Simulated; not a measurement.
Ba₂HfO₄:
```
CELL_PARAMETERS angstrom
     -2.08313     2.08313     6.74103
      2.08313    -2.08313     6.74103
      2.08313     2.08313    -6.74103
ATOMIC_POSITIONS crystal
  Ba 0.35236 0.35236 0.00000
  Ba 0.64764 0.64764 0.00000
  Hf 0.00000 0.00000 0.00000
  O  0.50000 0.00000 0.50000
  O  0.00000 0.50000 0.50000
  O  0.15607 0.15607 0.00000
  O  0.84393 0.84393 0.00000
```

This is the r²SCAN-relaxed structure.

### Question
All from the unnamed program at the r²SCAN level (PAW), unless another level is named. Predict the Bader charges.

### Answer
Ba +1.54, Hf +2.65, O -1.45 to -1.42 e.

Space group I4/mmm. The first step of the workflow began from a Materials Project structure, measured or hypothetical; the Crystallography Open Database copy checked does not list it. Its standing as an ambient phase is unchecked. The r²SCAN relaxation kept the symmetry of its start; its stability against distortions is not shown here. No spin polarisation was allowed. Spin–orbit coupling is left out wherever it is not named.

Potentials: the later of the program's two PAW sets.
